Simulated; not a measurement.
ZnS:
```
ZnS
1.0
    1.89189     1.09228     9.29986
   -1.89189     1.09228     9.29986
    0.00000    -2.18457     9.29986
Zn S
3 3
Direct
  0.00001   0.00001   0.00001
  0.77770   0.77770   0.77770
  0.55543   0.55543   0.55543
  0.91674   0.91674   0.91674
  0.47217   0.47217   0.47217
  0.69460   0.69460   0.69460
```

Relaxed with PBEsol. Special points in fractions of this cell's reciprocal vectors: Γ (0.000, 0.000, 0.000); T (0.500, 0.500, 0.500); H2 (0.824, 0.176, 0.500); H0 (0.500, -0.176, 0.176); L (0.500, 0.000, 0.000); S0 (0.338, -0.338, 0.000); S2 (0.662, 0.000, 0.338); F (0.500, 0.000, 0.500).

List the band energies nearest the valence-band maximum at these points for the unnamed program at the PBEsol level (PAW).

In eV from the valence-band maximum; about four levels below and three above (degenerate sets whole), none deeper than 8.9 eV; points with the same levels are listed once.

```
k                                     below           above
--  ---------------------------------------  --------------
Γ   -0.72 -0.72 -0.71 -0.71 -0.06 0.00 0.00  2.13 3.24 3.39
T                   -0.26 -0.26 -0.25 -0.25  3.08 3.25 3.39
H2                  -2.57 -2.31 -1.77 -1.50  4.30 4.57 5.35
L                   -2.03 -2.02 -1.37 -0.92  3.18 3.77 3.93
S0                  -2.62 -2.21 -1.85 -1.50  4.25 4.82 4.92
F                   -1.97 -1.33 -1.33 -1.33  3.20 3.48 4.16
```

Space group R3m. The workflow started from a Materials Project entry (that database holds measured and hypothetical structures alike); the Crystallography Open Database files this formula in space group No. 160, but the cells were not matched. It is not the phase usual at ambient conditions (space group No. 186, 216). Symmetry was held in the PBEsol relaxation; whether a distortion lowers the energy is not shown.

Potentials: the later of the program's two PAW sets.
